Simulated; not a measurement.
Al2O3:
```cif
data_Al4O6
_chemical_formula_sum 'Al4 O6'
_space_group_name_H-M_alt 'P 1'
_space_group_IT_number 1
_cell_length_a 5.13898
_cell_length_b 5.13898
_cell_length_c 5.13898
_cell_angle_alpha 55.346
_cell_angle_beta 55.346
_cell_angle_gamma 55.346
loop_
_space_group_symop_operation_xyz
  'x, y, z'
loop_
_atom_site_label
_atom_site_type_symbol
_atom_site_fract_x
_atom_site_fract_y
_atom_site_fract_z
_atom_site_occupancy
Al1 Al 0.14794 0.14794 0.14794 1
Al2 Al 0.85206 0.85206 0.85206 1
Al3 Al 0.35206 0.35206 0.35206 1
Al4 Al 0.64794 0.64794 0.64794 1
O1 O 0.94417 0.55583 0.25000 1
O2 O 0.05583 0.44417 0.75000 1
O3 O 0.25000 0.94417 0.55583 1
O4 O 0.75000 0.05583 0.44417 1
O5 O 0.55583 0.25000 0.94417 1
O6 O 0.44417 0.75000 0.05583 1
```

Relaxed with PBEsol.

**Question.** Decompose the optical modes at the zone centre into irreducible representations, and say which are infrared and Raman allowed.

**Answer.** Point group -3m: Γ_opt = 2A1g + 2A1u + 3A2g + 2A2u + 5Eg + 4Eu. Infrared: A2u, Eu. Raman: A1g, Eg.

**Question.** Assign frequencies (DFPT, DFT-PBEsol with PAW potentials; without the LO–TO term).

**Answer.** A2g 298, Eg 364, Eu 377, A2u 384, A1g 406, Eg 421, Eu 426, Eg 434, A2g 515, Eu 558, Eg 563, A2u 569, A1u 590, Eu 615, A1g 626, A1u 675, Eg 731, A2g 731 cm⁻¹.

Space group R-3c (corundum). The PBEsol relaxation kept the symmetry of its start; phonons on a q-mesh show no instability.

Potentials: the earlier of the program's two PAW sets. The files were generated under PBE; for other functionals the program regenerates the frozen cores, and for LDA and PBEsol the local potential too.
